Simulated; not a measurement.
This cell of ZrN (rock salt) is off equilibrium:

```xyz
2
Lattice="0.0000 2.2976 2.2976 2.2976 0.0000 2.2976 2.2976 2.2976 0.0000" Properties=species:S:1:pos:R:3 pbc="T T T"
N      0.2267     0.0000    -0.2267
Zr     2.2976     2.2976     2.2976
```

Method: PBE (plane waves to 420 eV, PAW, scalar-relativistic). k mesh 14×14×14 (Γ-centred), Fermi-Dirac smearing 0.05 eV. Energies are smeared free energies. Compression counts positive. With partly filled bands, energies and forces of such displacements shift with the k mesh and the smearing. The PAW data are the program's earlier set. ZrN is run without spin polarisation. ZrN was relaxed with its symmetry unable to fall.

### Question
Predict the force on every atom, in eV/Å.

### Answer
| atom | Fx | Fy | Fz |
|---|---|---|---|
| N1 | -2.221 | 0.000 | 2.221 |
| Zr2 | 2.221 | 0.000 | -2.221 |

### Question
What is the stress tensor (GPa)?

### Answer
```
   15.8      0.0      2.8
    0.0      1.8      0.0
    2.8      0.0     15.8
```
The pressure, a third of the trace, is 11.2 GPa.

### Question
In it atom 1 sits (0.227, 0.000, -0.227) Å away from its relaxed site. What is its energy relative to the relaxed cell?

### Answer
506 meV/cell.

(A displaced cell: forces are minus the slopes of the energy, force constants its curvatures, and phonons follow from these.)
